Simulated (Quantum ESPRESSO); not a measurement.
```
O2Si
1.0
    5.01300     0.00000     0.00000
   -2.50650     4.34139     0.00000
    0.00000     0.00000     5.47000
Si O
3 6
Cartesian
  1.25325   2.17069   1.82333
 -1.25325   2.17069   3.64666
  2.50650   0.00000   0.00000
 -0.96900   3.45371   4.55833
  1.53750   0.88767   0.91166
  0.00000   1.77535   2.73500
  3.47550   0.88767   4.55833
  0.96900   3.45371   0.91166
  2.50650   2.56604   2.73500
```
The cell was made here from an entry of the Crystallography Open Database (unchecked): atoms relaxed with PBE in the measured cell (PBE without dispersion, pw.x of a modified build of Quantum ESPRESSO, symmetry kept).  Stability against distortions was not tested.

A lattice sum over point charges, one formal value an element (Si +4, O -2), with no Sternheimer factor, costs far less than a self-consistent run. Taken along the main axis of each site's self-consistent tensor, it gives:

| site | V along that axis, point charges (a.u.) |
|---|---|
| O (atoms 4, 5, 6, 7, 8, 9) | 0.449 |

Problem. How do the values of a PBE PAW density (pw.x of Quantum ESPRESSO, JTH datasets) with the all-electron reconstruction of Petrilli and co-workers compare?

Solution. 
```csv
site,"Vzz, PAW (a.u.)",PAW over point charges
O,0.903,2.0
```
  Cores are frozen. Against all-electron runs on small test molecules, this scheme's |Vzz| missed by −6 % on Si, −2 to +6 % on O. Where η passes 0.9 the sign of Vzz means little.
